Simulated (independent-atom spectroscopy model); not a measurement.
## X-ray reflectivity of Au / NbN / Si

Calculated: specular X-ray reflectivity by Parratt recursion with Névot-Croce roughness and Henke factors; no beam divergence or background; θ is the grazing angle of incidence, not 2θ. Photon energy 8047.8 eV; layers from the top.

```tsv
layer	density (g/cm³)	thickness (nm)	roughness of its top (nm)
Au	17.24	6.36	0.8
NbN	7.34	33.9	0.21
Si	2.33	substrate	0.13
```

| θ (°) | log₁₀ R |
| --- | --- |
| 0.07 | -0.01 |
| 0.09 | -0.02 |
| 0.11 | -0.02 |
| 0.13 | -0.03 |
| 0.15 | -0.03 |
| 0.17 | -0.03 |
| 0.19 | -0.04 |
| 0.21 | -0.04 |
| 0.23 | -0.05 |
| 0.25 | -0.05 |
| 0.27 | -0.06 |
| 0.29 | -0.07 |
| 0.31 | -0.07 |
| 0.33 | -0.08 |
| 0.35 | -0.10 |
| 0.37 | -0.12 |
| 0.39 | -0.16 |
| 0.41 | -0.18 |
| 0.43 | -0.24 |
| 0.45 | -0.26 |
| 0.47 | -0.28 |
| 0.49 | -0.36 |
| 0.51 | -0.44 |
| 0.53 | -0.45 |
| 0.55 | -0.49 |
| 0.57 | -0.60 |
| 0.59 | -0.74 |
| 0.61 | -0.78 |
| 0.63 | -0.80 |
| 0.65 | -0.93 |
| 0.67 | -1.15 |
| 0.69 | -1.32 |
| 0.71 | -1.32 |
| 0.73 | -1.38 |
| 0.75 | -1.62 |
| 0.77 | -2.05 |
| 0.79 | -2.29 |
| 0.81 | -2.18 |
| 0.83 | -2.28 |
| 0.85 | -2.83 |
| 0.87 | -4.41 |
| 0.89 | -2.84 |
| 0.91 | -2.62 |
| 0.93 | -2.87 |
| 0.95 | -3.27 |
| 0.97 | -2.70 |
| 0.99 | -2.36 |
| 1.01 | -2.31 |
| 1.03 | -2.47 |
| 1.05 | -2.72 |

The reflectivity stays below one half from 0.49° on. Away from its ends the grid shows 3 minima deeper than 0.02 in log₁₀ R, and log₁₀ R is -2.7 at 1.05°.
